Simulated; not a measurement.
MgSe:
Space group P6₃mc (No. 186); a = b = 4.2229 Å, c = 6.8147 Å, α = β = 90.00°, γ = 120.00°

```json
[
 {"atom": "Mg", "site": "2b", "symmetry": "3m.", "x": "0.6667", "y": "0.3333", "z": "0.4981"},
 {"atom": "Se", "site": "2b", "symmetry": "3m.", "x": "0.3333", "y": "0.6667", "z": "0.3769"}
]
```

Relaxed with r²SCAN.

Q: Decompose the optical modes at the zone centre into irreducible representations, and say which are infrared and Raman allowed.

A: Point group 6mm: Γ_opt = A1 + 2B1 + E1 + 2E2. Infrared: A1, E1. Raman: A1, E1, E2.

Q: Assign frequencies (DFPT, DFT-r²SCAN with PAW potentials; without the LO–TO term).

A: E2 60, B1 168, A1 263, E2 269, E1 274, B1 296 cm⁻¹.

Subscripts of B labels follow the axes of the standard setting.

Space group P6_3mc (wurtzite). The workflow started from a Materials Project entry (that database holds measured and hypothetical structures alike); the Crystallography Open Database copy checked does not list it. COD files the formula under space group No. 225. Its standing as an ambient phase is unchecked. The r²SCAN relaxation kept the symmetry of its start; whether a distortion lowers the energy is not shown.

Potentials: the earlier of the program's two PAW sets.
